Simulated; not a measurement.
**Zn2Sn3O8 — quadrupolar parameters**

The cell is a Materials Project structure (computed, not necessarily an observed phase), atoms as given.

```cif
data_Zn2Sn3O8
_symmetry_space_group_name_H-M 'C2/m'
_symmetry_Int_Tables_number 12
_cell_length_a 10.1179
_cell_length_b 6.2170
_cell_length_c 5.4610
_cell_angle_alpha 90.000
_cell_angle_beta 100.836
_cell_angle_gamma 90.000
loop_
_atom_site_label
_atom_site_type_symbol
_atom_site_symmetry_multiplicity
_atom_site_Wyckoff_symbol
_atom_site_fract_x
_atom_site_fract_y
_atom_site_fract_z
Zn Zn 4 i 0.2977 0.0000 0.9165
Sn3 Sn 2 a 0.0000 0.0000 0.0000
Sn4 Sn 4 h 0.5000 0.2428 0.5000
O6 O 4 i 0.6096 0.0000 0.3772
O8 O 4 i 0.1040 0.0000 0.3656
O10 O 8 j 0.3760 0.7291 0.1348
```

One atom of each set is listed; the run and its k-mesh use a cell of 13 atoms with edges of 5.94, 5.94, 5.46 Å.

The numbers come from a DFT calculation (r2SCAN, plane waves and PAW (field gradients read without the response of the frozen cores, which leaves them typically 4 to 6 % off), scalar-relativistic, 500 eV cutoff, Γ-centred 5×5×5 k-points, Fermi–Dirac smearing 0.02 eV).

C_Q = eQV_zz/h, which is 24.18 MHz for Q = 1 b and V_zz = 10²¹ V/m²; η = (V_xx − V_yy)/V_zz.

⁶⁷Zn: I = 5/2, Q = 122.0 mb; 17O: I = 5/2, Q = -25.58 mb. Quadrupole moments are those of Pyykkö's year-2017 table.

```csv
site,atoms,first shell,"V_xx, V_yy, V_zz (10²¹ V/m²)",η,C_Q (MHz)
Zn,2,5 O at 2.00–2.24 Å,"-0.51, -0.96, 1.47",0.30,4.34
Sn3,1,6 O at 2.07–2.12 Å,"3.01, 3.53, -6.55",0.08,–
Sn4,2,6 O at 2.06–2.15 Å,"-0.69, -5.92, 6.61",0.79,–
O6,2,"1 Zn at 2.00 Å, 2 Sn at 2.06 Å","4.70, 5.77, -10.47",0.10,6.47
O8,2,3 Sn at 2.07–2.12 Å; also 1 Zn at 3.27 Å,"2.64, 2.83, -5.47",0.03,3.38
O10,4,"2 Sn at 2.12–2.15 Å, 2 Zn at 2.13–2.24 Å","1.31, 2.98, -4.29",0.39,2.65
```

At O6 and O8 V_zz stands upright on the plane through its three neighbours (within 3°) in each case.

Sn has no stable isotope with a ground-state quadrupole moment in the table, so no C_Q is given.

At this cell the r2SCAN pressure is -8 GPa, so with r2SCAN the cell would shrink if it were relaxed. The entry's cell may itself be off. The largest force is 0.6 eV/Å, so the atoms aren't at the calculated equilibrium and relaxing them would move these values. Without spin–orbit coupling (the program notes it for Sn) the gradients can shift by some per cent, and by up to a factor of two, as the program warns.

Run time: the run behind this (13 atoms in its input) took 51 s of wall time on one thread of Intel Xeon 6975P-C (Granite Rapids), with a peak memory of 1 GiB. The command was `dft run input.yaml --threads 1 --pin off --max-ram 3072MiB --backend cpu --events-out ev --progress --plain --runs-dir out`. The host was shared with other jobs. The program was a development build.
